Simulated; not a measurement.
Question: GePt in space group Pnma (No. 62; Pt on 4c, Ge on 4c) is relaxed with r²SCAN (plane waves, PAW). What lattice parameters of the conventional cell result?

Answer: a = 5.775 Å, b = 3.720 Å, c = 6.110 Å.

Question: Give the free coordinates with the occupied sites.

Answer: In one choice of origin and axes:

```csv
atom,site,symmetry,x,y,z
Pt,4c,.m.,0.0028,0.7500,0.1932
Ge,4c,.m.,0.1866,0.2500,0.4125
```

Question: Is it a metal or does it have a gap at this level?

Answer: No gap at this level.

Symmetry was held in the r²SCAN relaxation. The run is not spin-polarised. Spin–orbit coupling is left out wherever it is not named.

Potentials: the later of the program's two PAW sets.
